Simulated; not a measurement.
Question: SiMo$_{3}$ (A15 (Cr3Si type), Pm-3n) is relaxed with the unnamed program at the r²SCAN level (PAW). What lattice parameters of the conventional cell result?

Answer: a = 4.884 Å.

Question: Is it a metal or does it have a gap at this level?

Answer: No gap at this level.

The r²SCAN relaxation kept the symmetry of its start. The run is not spin-polarised. Scalar-relativistic: spin–orbit coupling is off unless named, which matters more the heavier the elements.

Potentials: the earlier of the program's two PAW sets.
